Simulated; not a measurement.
K2TeBr6, in the lowest of the structures calculated here: Fm-3m (No. 225), cF36; a = b = c = 10.7713 Å, α = β = γ = 90.00°; K 8c (0.250, 0.250, 0.250); Te 4a (0.000, 0.000, 0.000); Br 24e (0.000, 0.000, 0.252). Calculation: r2SCAN (plane waves to 500 eV, PAW, scalar-relativistic). Element references, the lowest calculated here: Te (P3₁21), K (C2/m, the ambient bcc structure left slightly distorted by the relaxation), Br (Cmce).

Total energies (eV/atom, σ → 0; comparable only within this code, potentials and settings):

```
phase            E (eV/atom)
---------------  -----------
K2TeBr6 (Fm-3m)    -2983.020
Te (P3₁21)         -6994.823
K (C2/m)           -1542.479
Br (Cmce)          -2792.859
```

What is the formation energy of this Fm-3m form of K2TeBr6 from the elements?

E_f = -2983.020 − [2 × (-1542.479) + 1 × (-6994.823) + 6 × (-2792.859)] / 9 = -1.14 eV/atom (-10.2 eV per formula unit).

Static energies, no anion corrections, no zero-point energy. Values are rounded to 0.01 eV/atom. Spin-orbit coupling is missing from these energies, which matters for elements this heavy. The compounds carry no spin polarisation.
